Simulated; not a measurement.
A starting guess for EuS:

```xyz
2
Lattice="0.0000 2.9785 2.9785 2.9785 0.0000 2.9785 2.9785 2.9785 0.0000" Properties=species:S:1:pos:R:3 pbc="T T T"
Eu     0.0000     0.0000     0.0000
S      2.9785     2.9785     2.9785
```
Starting moments (μB, in the order of the atoms Eu S): 7.0 0.0.

Task: What pressure does DFT-PBE with PAW potentials find here?

Result: -2.5 GPa.

Task: Cell and atoms are relaxed under the start's symmetry. What changes?

Result: The volume shrinks by 5.3 % and the energy changes by -12 meV/atom; space group Fm-3m. Structure at the end of this first relaxation, on a coarse k-mesh:
```xyz
2
Lattice="0.0000 2.9245 2.9245 2.9245 0.0000 2.9245 2.9245 2.9245 0.0000" Properties=species:S:1:pos:R:3 pbc="T T T"
Eu     0.0000     0.0000     0.0000
S      2.9245     2.9245     2.9245
```

Symmetry was held in the PBE relaxation. The runs shown start from the moments given; the last run of the workflow is ferromagnetic, chosen from 3 collinear starts compared on coarse meshes (ties went to the first, and starts can fall back to one state), not a proven ground state. Caveat: open 4f shells can settle in a state that is not the lowest. No Hubbard U is applied. Spin–orbit coupling is left out wherever it is not named.

Potentials: the later of the program's two PAW sets.
